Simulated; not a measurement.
**Is this Bi₃Br₄ stable against decomposition?**

Method: DFT PBE, scalar-relativistic, plane waves, PAW. All cells share a 420 eV cutoff and Γ-centred k meshes spaced at most about 0.3 Å⁻¹ (about 0.25 or finer for metals, 2π included). No spin polarisation.

Energies over the elements count from the elements' standard structures at the same level, with no fitted energy shifts. The references include crystalline Br.

These are static total energies at zero pressure. Weakly bound directions are ill-defined at this level, which has no dispersion term (BiBr3 C2/m). Spin–orbit coupling, which can matter for Bi, is left out. In Bi3Br4 P6/mmm an odd number of electrons in the primitive cell allows no gap without spin; a larger cell or a magnetic state could open one. The reference form of Br is held partly by dispersion forces, which this level lacks.

The competitors are the elements and 2 reference phases of this chemical system (from databases or known types: BiBr, BiBr3), relaxed at the same level; some compounds that the Crystallography Open Database lists (Bi6Br7) aren't among them, so the margin is a lower bound.

The candidate was reached from: Zr4Al3 type (P6/mmm).

```
CELL_PARAMETERS angstrom
6.67371 0.00000 0.00000
-3.33686 5.77960 0.00000
0.00000 0.00000 5.58448
ATOMIC_POSITIONS crystal
Bi 0.00000 0.50000 0.00000
Bi 0.50000 0.00000 0.00000
Bi 0.50000 0.50000 0.00000
Br 0.00000 0.00000 0.25676
Br 0.00000 0.00000 0.74324
Br 0.33333 0.66667 0.50000
Br 0.66667 0.33333 0.50000
```

The lowest competing mixture at this composition:

```tsv
phase	space group	source	share of atoms	ΔE_f (eV/atom)
Bi	-	element	0.2381	-0.0015
BiBr3	C2/m (No. 12)	COD	0.7619	-0.772
```

The lowest database cell of Bi (-0.0015) lies slightly below the reference, hence the non-zero entry.

Task: What are the hull's energy here, the candidate's formation energy and its margin?

Result: The hull lies at -0.589 eV/atom, the weighted sum of the last column. The candidate has -0.049 eV/atom, which is at least 0.54 eV/atom above it. The candidate matches no cell in the subsets of the Crystallography Open Database and the Materials Project at hand. The margin is far too high for a likely synthesis.
